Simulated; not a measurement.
BaF2:
```yaml
crystal:
  lattice:
    - [4.35755, 0.00000, 0.00000]
    - [-2.17877, 3.77375, 0.00000]
    - [0.00000, 0.00000, 5.99620]
  atoms:
    - { symbol: Ba, position: [0.33333, 0.66667, 0.25000] }
    - { symbol: Ba, position: [0.66667, 0.33333, 0.75000] }
    - { symbol: F, position: [0.00000, 0.00000, 0.50000] }
    - { symbol: F, position: [0.00000, 0.00000, 0.00000] }
    - { symbol: F, position: [0.66667, 0.33333, 0.25000] }
    - { symbol: F, position: [0.33333, 0.66667, 0.75000] }
```

Relaxed with PBEsol. Special points in fractions of this cell's reciprocal vectors: Γ (0.000, 0.000, 0.000); M (0.500, 0.000, 0.000); K (0.333, 0.333, 0.000); A (0.000, 0.000, 0.500); L (0.500, 0.000, 0.500); H (0.333, 0.333, 0.500).

**Question.** List the band energies nearest the valence-band maximum at these points for DFT-PBEsol with PAW potentials.

**Answer.** In eV from the valence-band maximum; about four levels below and three above (degenerate sets whole), none deeper than 8.9 eV; points with the same levels are listed once.

```tsv
k	below	above
Γ	-1.04 -1.04 -0.27 -0.27 0.00	6.28 6.86 6.86
M	-0.91 -0.76 -0.49 -0.15	7.10 7.32 7.35
K	-0.72 -0.72 -0.71 -0.71 -0.19	5.98 7.77 7.77
A	-0.54 -0.54 -0.54 -0.54	8.29 8.29 8.29 8.29
L	-0.65 -0.65 -0.59 -0.59	7.56 7.56 8.45 8.45
H	-0.63 -0.63 -0.63 -0.63	7.71 7.71 8.13 8.13
```

Space group P6_3/mmc. The first step of the workflow began from a Materials Project structure, measured or hypothetical; the Crystallography Open Database copy checked does not list it. It is not the phase usual at ambient conditions (space group No. 225). The PBEsol relaxation kept the symmetry of its start; its stability against distortions is not shown here. Scalar-relativistic: spin–orbit coupling is off unless named, which matters more the heavier the elements.

Potentials: the later of the program's two PAW sets.
